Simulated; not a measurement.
Ti$_{2}$N (anti-rutile, P4_2/mnm), the unnamed program at the PBE level (PAW), all energies at zero smearing, with the estimated change up to a 700 eV cutoff added, with one set of potentials and settings (totals compare only within such a set). Cell of 6 atoms (4 Ti, 2 N): -10774.621 eV.

```
element              reference phase  E (eV/atom)
-------  ---------------------------  -----------
Ti       P6/mmm, 3 atoms in the cell   -2499.6739
N          Pa-3, 8 atoms in the cell    -384.0325
```

Formation energy per atom, worked out: (-10774.621 − 4×(-2499.6739) − 2×(-384.0325))/6 = -1.310 eV/atom (-126 kJ per mol of atoms), at 0 K, without zero-point energy or fitted corrections.

The workflow started from an entry of the Crystallography Open Database (COD), which files this formula under 2 space groups. Whether it is the stable phase at ambient conditions was not checked. Symmetry was held in the PBE relaxation; whether a distortion lowers the energy is not shown. The run is not spin-polarised. The references are the lowest solids computed at this level, not always the standard phases (solids in place of the gases).

Potentials: the later of the program's two PAW sets.
